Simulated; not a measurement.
**CdS with arsenic replacing S: do the settings matter for the field gradients?**

Cell: a supercell of CdS (zinc blende type, F-43m) built from an entry of the Crystallography Open Database (COD), with all atoms left at the host's positions.

```cif
data_Cd27AsS26
_symmetry_space_group_name_H-M 'F-43m'
_symmetry_Int_Tables_number 216
_cell_length_a 17.4990
_cell_length_b 17.4990
_cell_length_c 17.4990
_cell_angle_alpha 90.000
_cell_angle_beta 90.000
_cell_angle_gamma 90.000
loop_
_atom_site_label
_atom_site_type_symbol
_atom_site_symmetry_multiplicity
_atom_site_Wyckoff_symbol
_atom_site_fract_x
_atom_site_fract_y
_atom_site_fract_z
Cd1 Cd 16 e 0.4167 0.0833 0.4167
Cd3 Cd 24 g 0.7500 0.0833 0.7500
Cd5 Cd 48 h 0.7500 0.9167 0.5833
Cd14 Cd 4 d 0.7500 0.7500 0.7500
Cd18 Cd 16 e 0.0833 0.5833 0.9167
As As 4 a 0.5000 0.0000 0.5000
S29 S 48 h 0.6667 0.0000 0.6667
S32 S 16 e 0.8333 0.8333 0.6667
S36 S 16 e 0.1667 0.6667 0.8333
S42 S 24 f 0.0000 0.6667 0.0000
```

One atom of each set is listed; the run and its k-mesh use a cell of 54 atoms with edges of 12.37, 12.37, 12.37 Å.

Reference run. Method: Kohn–Sham DFT, PBE, plane waves and PAW, scalar-relativistic, 420 eV cutoff, Γ-centred 2×2×2 k-points, Fermi–Dirac smearing 0.01 eV, cell charge -1.

(1) The input is changed as follows: `scf.lower_state_search`: not typed → light. What happens to V_zz (10²¹ V/m²) and η?

Results:

(1) 

| site | V_zz reference | η reference | V_zz changed | η changed |
| --- | --- | --- | --- | --- |
| Cd1 | -6.89 | 0.00 | -6.89 | 0.00 |
| Cd3 | 0.85 | 0.13 | 0.85 | 0.13 |
| Cd5 | -0.56 | 0.85 | -0.56 | 0.85 |
| Cd18 | -0.084 | 0.00 | -0.084 | 0.00 |
| As | 0.00 | – | 0.00 | – |
| S29 | -1.67 | 0.09 | -1.67 | 0.09 |
| S32 | 0.35 | 0.00 | 0.35 | 0.00 |
| S36 | 0.42 | 0.00 | 0.42 | 0.00 |
| S42 | 0.18 | 0.25 | 0.18 | 0.25 |

All printed values agree. Other sites without a gradient aren't listed. Mixing, solver and start steer the path to self-consistency, not the state that is reached here. SCF iterations: 9 and 9.

On the reference run: The defect repeats with the cell of 54 atoms, so it feels its images: sites between two images don't show the values beside a lone defect, and zeros or small values of η there can come from the images' arrangement. A uniform background compensates the cell's charge. Without spin–orbit coupling (the program notes it for Cd) the gradients can shift by some per cent, and by up to a factor of two as the program warns. With a gap of 0.5 eV on this mesh, small gradients can still move by 0.1 × 10²¹ V/m² or more as the k-mesh gets denser. The neighbours have not yet relaxed around the defect (largest force 0.30 eV/Å), and relaxing can change the values around it severalfold.

Timing: of two timed runs behind this (inputs of 54 atoms), the shorter took 72 s of wall time and the longer 73 s, on 4 threads of Arm Neoverse V2. Launch command: `dft run input.yaml --threads 4 --pin off --max-ram 8192MiB --backend cpu --events-out ev --progress --plain --runs-dir out`. The machines were shared, so the times are rough. The program was a development build.
